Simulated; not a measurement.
# From formation energies to a reaction energy: Al3InN4

Level of theory: DFT PBE, scalar-relativistic, plane waves, PAW. All cells share a 420 eV cutoff and Γ-centred k meshes spaced at most about 0.3 Å⁻¹ (2π included). No spin polarisation.

Formation energies are uncorrected and refer to the elements' standard structures at the same level (N₂ as a molecule).

These are static total energies at zero pressure.

A trial structure of Al3InN4 (reached from: Al and In ordered on rock salt sites; relaxed: space group Cmmm (No. 65), a = 6.036 Å, b = 8.518 Å, c = 3.004 Å) has a formation energy of -0.646 eV/atom. At its composition the lowest mixture among the elements and 5 reference phases computed alike (others may be missing) consists of these:

```csv
phase,source,ΔE_f (eV/atom)
In (solid),element,-0.002
N2 (gas),element,0.000
AlN (P6_3mc),COD,-1.368
```

The lowest database cell of In (-0.002) lies slightly below the reference, hence the non-zero entry.

Problem. Write the balanced decomposition and find its energy per atom, per formula unit and per mole of formula units.

Solution. Balancing Al, In and N gives 2 Al3InN4 → 2 In + N2 + 6 AlN. The left side holds 16 atoms, and the products take 2/16 (In), 2/16 (N2) and 12/16 (AlN) of them. The mixture therefore lies at 2/16 × (-0.002) + 2/16 × (0.000) + 12/16 × (-1.368) = -1.026 eV/atom. The reaction energy is -1.026 − (-0.646) = -0.380 eV/atom. Times 8 atoms that is -3.040 eV per Al3InN4, and times 96.485 it is -293 kJ per mole of Al3InN4. Decomposition is downhill, so the trial structure is unstable against this mixture. Entropy of the gas would favour the products further at finite temperature.
